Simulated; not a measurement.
Al₂O₃ (corundum, R-3c) at seven volumes, DFT-r²SCAN with PAW potentials, shape and atoms relaxed at each. One row is withheld.

| V (Å³/atom) | P (GPa) | gap on the k-mesh (eV) |
|---|---|---|
| 7.731 | ? | ? |
| 7.986 | 17.93 | 7.93 |
| 8.240 | 8.30 | 7.53 |
| 8.495 | 0.01 | 7.14 |
| 8.750 | -7.13 | 6.77 |
| 9.005 | -13.29 | 6.42 |
| 9.260 | -18.61 | 6.07 |

### Question
Fit the shown pressures and predict the withheld one.

### Answer
P = (3/2)B₀(x^(7/2) − x^(5/2))[1 + (3/4)(B′ − 4)(x − 1)] with x = (V₀/V)^(2/3). Least squares on the six rows gives V₀ = 8.495 Å³/atom, B₀ = 256 GPa, B′ = 3.99. At V = 7.731, x = 1.0648 and P = 29.12 GPa. The run itself gave 29.10 GPa.

### Question
Do the same for the gap.

### Answer
A parabola in y = ln(V/V₀) gives E_g = 7.14 + (-12.6)y + (2)y² eV; at y = -0.0942 that is 8.35 eV. The run gave 8.36 eV.

The cell was relaxed with r²SCAN under the symmetry of its start.

Potentials: the later of the program's two PAW sets.
